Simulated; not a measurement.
One crystal and one scan (energy over volume and axial ratio) at two levels, PBE (plane waves to 420 eV, PAW, scalar-relativistic) and r2SCAN (plane waves to 500 eV, PAW, scalar-relativistic), each from its own relaxed cell and on its own mesh.

The crystal is KNbO$_{3}$ (cubic perovskite); volume and axial ratio are varied about the relaxed values (subscript 0).

E stands for the smeared free energy. KNbO3 is run without spin polarisation. KNbO3 was relaxed with its symmetry unable to fall. The PAW data are the program's earlier set. This is a high-temperature form of KNbO3. Both scans cover V/V₀ from 0.960 to 1.040 and (c/a)/(c/a)₀ from 0.960 to 1.040.

```
quantity                                                     run 1  run 2
-----------------------------------------------------------  -----  -----
Lattice constant a (Å)                                       4.027  3.996
Band gap of the relaxed cell, no spin-orbit coupling (eV)     1.53   1.95
Shear modulus C′ = (C11 − C12)/2 (fit, atoms clamped) (GPa)    153    172
```

Task: Which run is which level?

Result: Run 1 is PBE, run 2 is r2SCAN. PBE gives the higher value for: lattice constant a. PBE gives the lower value for: band gap of the relaxed cell, no spin-orbit coupling; shear modulus C′.

(A scan under strain: stresses follow from slopes of the energy per volume, elastic moduli from its curvatures.)
